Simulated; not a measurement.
## ThAs in the CsCl-type structure

Computed with an electronic-structure code (plane waves, PAW, 420 eV cutoff): PBEsol, scalar-relativistic, no spin polarisation, Γ-centred 10×10×10 mesh, 0.05 eV Gaussian smearing; PAW files: the program's generated set soft_2.

```cif
data_structure
_symmetry_space_group_name_H-M 'P 1'
_symmetry_Int_Tables_number 1
_cell_length_a 3.6013
_cell_length_b 3.6013
_cell_length_c 3.6013
_cell_angle_alpha 90.000
_cell_angle_beta 90.000
_cell_angle_gamma 90.000
_cell_volume 46.71
loop_
_atom_site_label
_atom_site_type_symbol
_atom_site_fract_x
_atom_site_fract_y
_atom_site_fract_z
_atom_site_occupancy
Th1 Th 0.00000 0.00000 0.00000 1
As1 As 0.50000 0.50000 0.50000 1
```

This is a trial structure; measured cells of the compound in the Crystallography Open Database are in space group Fm-3m (rock salt).

Path: Γ–X–M–Γ–R–X | R–M, with Γ = (0.000, 0.000, 0.000), X = (0.000, 0.500, 0.000), M = (0.500, 0.500, 0.000), R = (0.500, 0.500, 0.500) in reciprocal vectors of the calculation's cell.

Task: Is it a metal or an insulator, and if it has a gap, where are the band edges on this path?

Result: A metal: bands cross the Fermi level.

Levels between -6 and 4 eV from the Fermi level at the path's named points:
| point | below E_F (eV) | above E_F (eV) |
| --- | --- | --- |
| Γ | -1.84 -1.84 -0.40 -0.40 -0.40 | 1.96 1.96 1.96 2.67 3.40 |
| X | -5.58 -1.60 -1.60 -0.75 | 0.71 1.72 2.03 2.03 2.32 3.06 3.06 |
| M | -2.40 -2.40 -1.19 -0.52 | 1.88 1.88 1.92 1.92 2.44 2.80 2.80 3.00 3.13 |
| R | -5.07 -5.07 -5.07 | 2.12 2.12 2.12 2.84 2.84 2.84 3.02 |

The calculation's cell holds 27 valence electrons, an odd number. Without magnetic order each band takes two, so one stays part-filled and the crystal must be a metal. (Only strong correlation, outside this picture, could make a Mott insulator of it.) A formal count (Th⁴⁺, As³⁻) leaves 1 electron a formula unit beyond the anions' closed shells. It goes into the bands above the anion p states, which fits the metal found.

Scalar-relativistic only: spin–orbit splittings of the heavy atoms' levels are missing. Spin polarisation wasn't tried.

Cost: the PBEsol single point behind this (2 atoms in its input) took 5.7 s of wall time on 4 threads (processor not recorded). The program was a development build.
